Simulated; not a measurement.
A: YAl3 (space group P6_3/mmc), a = b = 6.2080 Å, c = 4.5929 Å, α = β = 90.00°, γ = 120.00°
B: WB2 (space group P6_3/mmc), a = 3.003 Å, b = 3.003 Å, c = 13.924 Å, α = 90.00°, β = 90.00°, γ = 120.00°
C: AlWB (space group Cmcm), a = 3.194 Å, b = 13.914 Å, c = 3.101 Å, α = β = γ = 90.00°
D: LaGaO3 (space group R-3c), a = b = 5.523 Å, c = 13.273 Å, α = β = 90.00°, γ = 120.00°
E: LaNbO4 (space group C2/c), a = 7.2472 Å, b = 11.4216 Å, c = 5.1564 Å, α = 90.00°, β = 130.23°, γ = 90.00°

Scan: energy against volume (even scaling of the relaxed cell, symmetry kept). One method and one kind of scan serve all of them; meshes and ranges differ. AlWB is run without spin polarisation. All were relaxed with their symmetry unable to fall. LaGaO3 is run without spin polarisation. LaNbO4 is run without spin polarisation. Spin-orbit coupling is left out. This is one of several known forms of LaGaO3; the measured ambient cells at hand have space group No. 62. This structure of YAl3 comes from the Materials Project and wasn't matched to a measured cell, so whether it has been observed is unchecked. WB2 is run without spin polarisation. YAl3 is run without spin polarisation.

Problem. Rank these by bulk modulus at fixed cell shape (fitted) (lowest first), as PBEsol (plane waves to 420 eV, PAW, scalar-relativistic) gives it.

Solution. A (76.5 GPa), E (130 GPa), D (181 GPa), C (239 GPa), B (338 GPa)

(A scan under strain: stresses follow from slopes of the energy per volume, elastic moduli from its curvatures.)
